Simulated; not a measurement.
NaB: what symmetry allows forces and stress to be

```yaml
crystal:
  lattice:
    - [0.00000, 2.62686, 2.62686]
    - [2.66712, 0.00000, 2.62686]
    - [2.66712, 2.62686, 0.00000]
  atoms:
    - { symbol: Na, position: [0.98137, 0.01863, 0.01863] }
    - { symbol: B, position: [0.51863, 0.48137, 0.48137] }
```

Method: DFT PBEsol, scalar-relativistic, plane waves, PAW.

Cutoff 420 eV; k points 12×12×12 on the computed 2-atom cell (Γ-centred); Gaussian smearing, width 0.10 eV; no spin polarisation.

This distorted cell has space group I4mm, with 8 operations.

Task: Without a calculation: in which directions can each atom feel a force?

Result: A force must be left unchanged by every operation that keeps its atom in place, so it lies in the space that those operations leave fixed. Atoms that the group maps onto each other feel forces of one size.
```csv
atom,site symmetry,operations at the site,equivalent to atom,allowed force (Cartesian)
Na1,4mm,8,1,"along (1.00, 0.00, 0.00)"
B2,4mm,8,2,"along (1.00, 0.00, 0.00)"
```

That leaves 2 independent force components of 6, tied by 1 condition that the forces sum to zero, so 1 remains. A relaxation in this cell that keeps the symmetry moves the atoms in these directions alone.

Task: And the stress tensor?

Result: It must be invariant under the point group, which leaves 2 independent components: yz, xz, xy vanish; yy = zz.

Task: Do the computed values obey this?

Result: Yes. Forces (eV/Å):
```
Na1 -0.503  0.000  0.000
B2   0.503  0.000  0.000
```

Stress (GPa, compression positive, xx yy zz yz xz xy): 1.39 0.57 0.57 0.00 0.00 0.00. The program imposes the same operations on density, forces and stress, so this confirms the analysis and is no independent test of the calculation.

Run time: the PBEsol single point behind this (2 atoms in its input) took 8 s on one thread (processor not recorded). Launch command: `dft run input.yaml --threads 1 --pin off --max-ram 1331MiB --backend cpu --events-out ev --progress --plain --runs-dir out`. The program was a development build.
